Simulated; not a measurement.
## Is this In3F stable against decomposition?

Method: DFT PBE, scalar-relativistic, plane waves, PAW. Settings: cutoff 420 eV, Γ-centred meshes spaced at most about 0.3 Å⁻¹, and about 0.25 Å⁻¹ or finer for metals (2π included), Gaussian smearing. No spin polarisation.

The zero of energy is the elements' standard structures at the same level (F₂ as a molecule); no fitted shifts are applied.

Temperature and zero-point effects are left out.

The competitors are the elements and 1 reference phase of this chemical system (from databases or known types: InF3), relaxed at the same level; other known phases may be missing.

The candidate was reached from: random cell.

```cif
data_structure
_symmetry_space_group_name_H-M 'Im-3m'
_symmetry_Int_Tables_number 229
_cell_length_a 5.8019
_cell_length_b 5.8019
_cell_length_c 5.8019
_cell_angle_alpha 90.000
_cell_angle_beta 90.000
_cell_angle_gamma 90.000
_cell_volume 195.31
loop_
_atom_site_label
_atom_site_type_symbol
_atom_site_symmetry_multiplicity
_atom_site_Wyckoff_symbol
_atom_site_fract_x
_atom_site_fract_y
_atom_site_fract_z
_atom_site_occupancy
In1 In 6 b 0.50000 0.00000 0.00000 1
F1 F 2 a 0.00000 0.00000 0.00000 1
```

Problem. Into what would it decompose?

Solution. Its formation energy is -0.655 eV/atom. The lowest competing mixture at this composition is this:

```csv
phase,space group,source,share of atoms,ΔE_f (eV/atom)
In,-,element,0.6667,-0.0017
InF3,R-3c (No. 167),COD,0.3333,-2.493
```

The lowest database cell of In (-0.0017) lies slightly below the reference, hence the non-zero entry.

The mixture lies at -0.832 eV/atom, and the candidate lies 177 meV/atom above it. The candidate matches no cell in the subsets of the Crystallography Open Database and the Materials Project at hand. It is metastable at best. Whether it is a true minimum wasn't tested by phonons.
